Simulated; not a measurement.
Clean, relaxed (100) surface of Re, space group Fm-3m (No. 225) (top face towards +c; atoms held fixed, by place in the list: 1, 2):

```xyz
4
Lattice="2.7440 0.0000 0.0000 0.0000 2.7440 0.0000 0.0000 0.0000 22.8208" Properties=species:S:1:pos:R:3 pbc="T T T"
Re    1.3720    1.3720    8.5000
Re    0.0000    0.0000   10.4403
Re    1.3720    1.3720   12.3632
Re    0.0000    0.0000   14.2094
```

Level of theory: DFT PBEsol, scalar-relativistic, plane waves, PAW. Plane waves to 420 eV, a k mesh through Γ of 10×10×1 on the computed 4-atom cell and Gaussian smearing (0.10 eV); no spin polarisation. A dipole correction removes the field between periodic images along c.

CO is put at the top (Re) at (0.00, 0.00) site, one adsorbate per 7.5 Å², and relaxed. E_ads counts from the clean slab and the free adsorbate (spin-polarised where it has unpaired electrons); negative means bound. Heights count from the highest slab atom after relaxation. Bonded neighbours lie within 1.25 times the sum of covalent radii (1.35 for H) and, on that scale, within 12 % of the closest. With the adsorbate the cell is lengthened along c to keep the vacuum.

Question: How strongly does it bind, and where does its anchoring atom end?

Answer: -2.27 eV; at (0.00, 0.00), 1 bonded neighbour (Re).

Question: How high does its anchoring atom sit over the highest slab atom, and what is the shortest contact with the surface?

Answer: 1.95 Å; C–Re 1.95 Å.

Question: The clean face has a work function of 4.84 eV. How does the adsorbate change it?

Answer: By +1.95 eV.

Question: Does the adsorbate stay in one piece?

Answer: Yes.

Each end is the local minimum or symmetric point that its start leads to. This isn't the usual crystal structure of Re. The slab is only 5.8 Å thick, so the energies aren't converged with thickness.

Wall-clock times, where recorded: PBEsol cell relaxation, 21 s; PBEsol relaxation (5 runs, 2 to 6 atoms), 30 to 77 s each. They ran on one thread of Intel Xeon 6975P-C (Granite Rapids) or Intel Xeon at 2.5 GHz (Skylake/Cascade Lake), where recorded. Launch command of the longest: `dft run input.yaml --threads 1 --pin off --max-ram 3072MiB --backend cpu --events-out ev --progress --plain --runs-dir out`. The times give a sense of scale, and aren't a controlled comparison. Some hosts were shared, and the program was a development build.
